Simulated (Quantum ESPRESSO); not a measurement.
```cif
data_Ge2Se4
_chemical_formula_sum 'Ge2 Se4'
_space_group_name_H-M_alt 'P 1'
_space_group_IT_number 1
_cell_length_a 6.31371
_cell_length_b 6.31371
_cell_length_c 6.31371
_cell_angle_alpha 125.450
_cell_angle_beta 125.450
_cell_angle_gamma 80.794
loop_
_space_group_symop_operation_xyz
  'x, y, z'
loop_
_atom_site_label
_atom_site_type_symbol
_atom_site_fract_x
_atom_site_fract_y
_atom_site_fract_z
_atom_site_occupancy
Ge1 Ge 0.75000 0.25000 0.50000 1
Ge2 Ge 0.00000 0.00000 0.00000 1
Se1 Se 0.62408 0.62500 0.49908 1
Se2 Se 0.37500 0.87408 0.99908 1
Se3 Se 0.12592 0.12500 0.50092 1
Se4 Se 0.87500 0.37592 0.00092 1
```

Cell and atoms were relaxed with PBEsol from Materials Project entry mp-10074, within its symmetry.

**Question.** What does norm-conserving PBE (stringent potentials; Quantum ESPRESSO, 124 Ry, scalar-relativistic) give for the electronic structure near the Fermi level?

**Answer.** The PBE gap is indirect, 1.41 eV, from Γ to Z; the smallest direct gap is 1.71 eV. Spin-orbit splittings are left out.

The structure is a Materials Project entry; no match was found in the copy of COD used, and its stability was not checked.
